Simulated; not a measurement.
AlSiCN (R3m), relaxed with PBEsol (plane waves, PAW): a = b = 3.114 Å, c = 15.222 Å, α = β = 90.00°, γ = 120.00°.

```
Quantity              Result
--------------------  ------
gap (eV)                none
ΔH_f (eV/atom)         -0.40
B₀ by P(V) fit (GPa)     185
```

Question: The same phase is relaxed and computed with PBE in the same code. What are the cell and these values now?

Answer: a = 3.135 Å, b = 3.135 Å, c = 15.310 Å, α = 90.00°, β = 90.00°, γ = 120.00°.

* **gap (eV)**: 0.07
* **ΔH_f (eV/atom)**: -0.32
* **B₀ by P(V) fit (GPa)**: 176

Typed or built starts, not in the databases checked: AlSiCN, R3m (Al on 3a, N on 3a, Si on 3a, C on 3a). All cells were relaxed under the symmetry of their starts (and spin orders); stability against distortions was not tested throughout.

Potentials: the earlier of the program's two PAW sets. The files were generated under PBE; for other functionals the program regenerates the frozen cores, and for LDA and PBEsol the local potential too.

The program is a plane-wave DFT code.

Formation energies count from the lowest solids of the elements computed at the same level, not from gases.
